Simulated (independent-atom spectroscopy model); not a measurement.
Ion backscattering of Li₃PO₄

Material: Li₃PO₄, density 2.472 g/cm³ (from a cell in the Crystallography Open Database). Simulated ion backscattering from a thin film (Rutherford cross sections with L'Ecuyer screening, mean atomic weights, no energy loss or resonances); ideal resolution, and atoms about as light as the ion give no peak.

Conditions: 2 MeV ⁴He ions, scattering angle 170°.

```tsv
energy (keV)	assignment	relative intensity	kinematic factor	cross section (b/sr)
147	Li	5.4	0.0733	0.00533
725	O	100.0	0.3625	0.0741
1194	P	96.5	0.5970	0.286
```

Question: How do the shares of the listed intensity compare with the atomic fractions?

Answer: O: 49.5 % of the intensity, 50.0 % of the atoms; P: 47.8 % of the intensity, 12.5 % of the atoms; Li: 2.7 % of the intensity, 37.5 % of the atoms. The Rutherford cross section grows roughly as Z².
